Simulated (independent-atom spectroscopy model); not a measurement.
## X-ray reflectivity of InP / In₂O₃ / SrTiO₃

Calculated: specular X-ray reflectivity by Parratt recursion with Névot-Croce roughness and Henke factors; no beam divergence or background; θ is the grazing angle of incidence, not 2θ. Photon energy 6930.3 eV; layers from the top.

```
 layer  density (g/cm³)  thickness (nm)  roughness of its top (nm)
   InP             4.21            5.22                       0.55
 In₂O₃             6.29            29.9                       0.35
SrTiO₃             5.12       substrate                       0.46
```

| θ (°) | log₁₀ R |
| --- | --- |
| 0.08 | -0.02 |
| 0.11 | -0.03 |
| 0.14 | -0.04 |
| 0.17 | -0.05 |
| 0.2 | -0.06 |
| 0.23 | -0.08 |
| 0.26 | -0.10 |
| 0.29 | -0.12 |
| 0.32 | -0.15 |
| 0.35 | -0.22 |
| 0.38 | -0.35 |
| 0.41 | -0.76 |
| 0.44 | -1.23 |
| 0.47 | -1.57 |
| 0.5 | -2.27 |
| 0.53 | -2.33 |
| 0.56 | -2.62 |
| 0.59 | -3.58 |
| 0.62 | -2.83 |
| 0.65 | -2.73 |
| 0.68 | -3.02 |
| 0.71 | -2.89 |
| 0.74 | -2.60 |
| 0.77 | -2.59 |
| 0.8 | -2.77 |
| 0.83 | -2.82 |
| 0.86 | -2.68 |
| 0.89 | -2.63 |
| 0.92 | -2.75 |
| 0.95 | -2.92 |
| 0.98 | -2.92 |
| 1.01 | -2.84 |
| 1.04 | -2.88 |
| 1.07 | -3.06 |
| 1.1 | -3.24 |
| 1.13 | -3.24 |
| 1.16 | -3.20 |
| 1.19 | -3.30 |
| 1.22 | -3.55 |
| 1.25 | -3.79 |
| 1.28 | -3.76 |
| 1.31 | -3.74 |
| 1.34 | -3.93 |
| 1.37 | -4.38 |
| 1.4 | -4.76 |
| 1.43 | -4.54 |
| 1.46 | -4.57 |
| 1.49 | -5.11 |
| 1.52 | -6.01 |
| 1.55 | -4.89 |
| 1.58 | -4.69 |
| 1.61 | -4.89 |
| 1.64 | -5.08 |
| 1.67 | -4.68 |
| 1.7 | -4.42 |
| 1.73 | -4.40 |
| 1.76 | -4.56 |
| 1.79 | -4.65 |
| 1.82 | -4.48 |
| 1.85 | -4.35 |

The reflectivity stays below one half from 0.38° on. Away from its ends the grid shows 10 minima deeper than 0.02 in log₁₀ R, and log₁₀ R is -4.3 at 1.85°.
